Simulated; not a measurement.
MoIr:
Space group Fm-3m (No. 225); a = 5.1184 Å, b = 5.1184 Å, c = 5.1184 Å, α = 90.00°, β = 90.00°, γ = 90.00°

```
atom  site  symmetry       x       y       z
----  ----  --------  ------  ------  ------
Ir      4a      m-3m  0.0000  0.0000  0.0000
Mo      4b      m-3m  0.5000  0.5000  0.5000
```
(The calculation used a cell of 2 atoms; values per cell refer to that cell.)

Relaxed with PBEsol.

**Question.** Decompose the optical modes at the zone centre into irreducible representations, and say which are infrared and Raman allowed.

**Answer.** Point group m-3m: Γ_opt = T1u. Infrared: T1u. Raman: none.

**Question.** Assign frequencies (DFPT, plane-wave PAW PBEsol).

**Answer.** T1u 61 cm⁻¹.

The start of the workflow was typed in or built on a structure type; neither database checked (COD, Materials Project) lists it. COD files the formula under space group No. 51. Its standing as an ambient phase is unchecked. The PBEsol relaxation kept the symmetry of its start. At this level the phase is mechanically unstable. No spin polarisation was allowed. Its formation energy is positive at this level, so the cell may be metastable or incomplete. As this level gives no gap, phonon frequencies hold no LO–TO term and depend on the k-mesh and smearing (Fermi–Dirac, 0.1 eV here). Scalar-relativistic: spin–orbit coupling is off unless named, which matters more the heavier the elements.

Potentials: the earlier of the program's two PAW sets. The files were generated under PBE; for other functionals the program regenerates the frozen cores, and for LDA and PBEsol the local potential too.
